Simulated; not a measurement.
Ga₂O₃ and its competing phases

Theory: DFT PBE, scalar-relativistic, plane waves, PAW. Settings: cutoff 420 eV, Γ-centred meshes spaced at most about 0.3 Å⁻¹ (2π included), Gaussian smearing. No spin polarisation.

The zero of energy is the elements' standard structures at the same level (O₂ as a molecule); no fitted shifts are applied.

These are static total energies at zero pressure.

The competitors are the elements and 2 reference phases of this chemical system (from databases or known types: Ga2O, Ga2O3), relaxed at the same level; other known phases may be missing.

The candidate was reached from: 4-, 6-connected net.

```yaml
crystal:
  lattice:
    - [-1.46947, 1.96312, 4.64257]
    - [1.46947, -1.96312, 4.64257]
    - [1.46947, 1.96312, -4.64257]
  atoms:
    - { symbol: Ga, position: [0.65425, 0.65425, 0.00000] }
    - { symbol: Ga, position: [0.34575, 0.34575, 0.00000] }
    - { symbol: O, position: [0.50000, 0.00000, 0.50000] }
    - { symbol: O, position: [0.19900, 0.69900, 0.50000] }
    - { symbol: O, position: [0.80100, 0.30100, 0.50000] }
```

Task: Where does it stand against these competitors?

Result: Not the lowest form: another structure of the same formula lies lower. Its formation energy is -1.699 eV/atom. The lowest competing phase at this composition is this:

```json
{"phase": "Ga2O3", "space group": "C2/m (No. 12)", "source": "Materials Project", "share of atoms": "1.0000", "ΔE_f (eV/atom)": "-1.823"}
```

The candidate lies 124 meV/atom above this phase. The candidate matches no cell in the subsets of the Crystallography Open Database and the Materials Project at hand. It is metastable at best. Whether it is a true minimum wasn't tested by phonons.
